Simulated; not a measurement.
Tm:
```xyz
2
Lattice="3.4153 0.0000 0.0000 -1.7077 2.9577 0.0000 0.0000 0.0000 5.6172" Properties=species:S:1:pos:R:3 pbc="T T T"
Tm     0.0000     1.9718     4.2129
Tm     1.7077     0.9859     1.4043
```
Starting moments (μB, in the order of the atoms Tm Tm): 1.1 1.1.

Relaxed with LDA. Special points in fractions of this cell's reciprocal vectors: Γ (0.000, 0.000, 0.000); M (0.500, 0.000, 0.000); K (0.333, 0.333, 0.000); A (0.000, 0.000, 0.500); L (0.500, 0.000, 0.500); H (0.333, 0.333, 0.500).

Task: List the band energies nearest the Fermi level at these points for DFT-LDA with PAW potentials.

Result: In eV from the Fermi level; about four levels below and three above (degenerate sets whole), none deeper than 8.9 eV; points with the same levels are listed once.

```tsv
k	below	above
Γ ↑	-0.88 -0.88 -0.83 -0.82	1.39 2.87 2.95 2.95
M ↑	-0.92 -0.84 -0.80 -0.42	0.71 2.17 2.75
K ↑	-0.93 -0.12 -0.07 -0.07	0.17 1.92 1.92
A ↑	-0.90 -0.90 -0.90 -0.90 -0.82 -0.82	1.65 1.65 2.92 2.92 2.92 2.92
L ↑	-0.97 -0.97 -0.92 -0.92	0.68 0.68 2.33 2.33
H ↑	-1.00 -1.00 -0.97 -0.97	0.16 0.16 0.26 0.26
Γ ↓	-0.06 -0.06 -0.03 -0.02	1.43 2.89 2.98 2.98
M ↓	-0.02 -0.01 0.00 0.00	0.09 0.74 2.21
K ↓	-0.12 -0.07 -0.07 -0.02	0.01 0.01 0.01 0.01
A ↓	-0.03 -0.03 -0.03 -0.03 -0.02 -0.02	1.70 1.70 2.94 2.94 2.94 2.94
L ↓	-0.10 -0.10 -0.02 -0.02	0.01 0.01 0.72 0.72
H ↓	-0.16 -0.16 -0.07 -0.07	0.01 0.01 0.44 0.44 0.44 0.44
```

Space group P6_3/mmc (hcp (Mg type)). The LDA relaxation kept the symmetry of its start. Magnetic state: ferromagnetic, chosen from 2 collinear starts compared on coarse meshes (ties went to the first, and starts can fall back to one state), not a proven ground state. Textbook magnetic order: modulated, then ferrimagnetic on cooling. The 4f shell is in the valence, and the state reached may lie above the lowest one. The program gave a warning on the electronic state, which may not be the lowest. No Hubbard U is applied. Spin–orbit coupling is left out wherever it is not named.

Potentials: the later of the program's two PAW sets.
